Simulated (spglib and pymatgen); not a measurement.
```
CELL_PARAMETERS angstrom
      4.78379     0.00000     0.00000
     -2.39190     4.14288     0.00000
      0.00000     0.00000     6.55281
ATOMIC_POSITIONS crystal
  Ta 0.00000 0.50000 0.33333
  Ta 0.50000 0.00000 0.00000
  Ta 0.50000 0.50000 0.66667
  Si 0.84161 0.68322 0.00000
  Si 0.15839 0.84161 0.66667
  Si 0.31678 0.15839 0.33333
  Si 0.15839 0.31678 0.00000
  Si 0.84161 0.15839 0.66667
  Si 0.68322 0.84161 0.33333
```

Q: Give the reciprocal lattice vectors (with 2π) and the volume of the Brillouin zone.

A: rows in 1/Å:
```
1.3134  0.7583  0.0000
0.0000  1.5166  0.0000
0.0000  0.0000  0.9589
```

Zone volume 1.910 Å⁻³.

Q: Reduce the Γ-centred 12×12×6 Monkhorst–Pack mesh by symmetry and time reversal: how many points are left?

A: 76 of 864.

The structure is the DFT-relaxed one (GGA, GGA+U or r2SCAN) of Materials Project entry mp-11192. Analysis: spglib and pymatgen, 0.01 Å.
